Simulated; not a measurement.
CdS (rock salt, Fm-3m) is relaxed with the unnamed program at the r²SCAN level (PAW). What lattice parameters of the conventional cell result?

a = 5.453 Å.

Is it a metal or does it have a gap at this level?

A gap of 0.75 eV, indirect.

This is a known high-pressure phase of the composition, computed here at zero pressure and temperature. The cell was relaxed with r²SCAN under the symmetry of its start; whether a distortion lowers the energy is not shown. Scalar-relativistic: spin–orbit coupling is off unless named, which matters more the heavier the elements.

Potentials: the later of the program's two PAW sets.
